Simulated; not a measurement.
A starting guess for RuC:

```yaml
crystal:
  lattice:
    - [2.71554, 0.00000, 0.00000]
    - [-1.35777, 2.35173, 0.00000]
    - [0.00000, 0.00000, 2.65023]
  atoms:
    - { symbol: Ru, position: [0.00000, 0.00000, 0.00000] }
    - { symbol: C, position: [0.66667, 0.33333, 0.50000] }
```

**Question.** What pressure does PBE (plane waves, PAW) find here?

**Answer.** 73.6 GPa.

**Question.** Cell and atoms are relaxed under the start's symmetry. What changes?

**Answer.** The volume grows by 17.0 % and the energy changes by -307 meV/atom; space group P-6m2. Structure at the end of this first relaxation, on a coarse k-mesh:
```yaml
crystal:
  lattice:
    - [2.92291, 0.00000, 0.00000]
    - [-1.46146, 2.53132, 0.00000]
    - [0.00000, 0.00000, 2.67651]
  atoms:
    - { symbol: Ru, position: [0.00000, 0.00000, 0.00000] }
    - { symbol: C, position: [0.66667, 0.33333, 0.50000] }
```

A made-up cell: these elements were put on the sites of a structure type; neither database checked (COD, Materials Project) lists it. Its standing as an ambient phase is unchecked. Symmetry was held in the PBE relaxation; whether a distortion lowers the energy is not shown. No spin polarisation was allowed.

Potentials: the earlier of the program's two PAW sets.
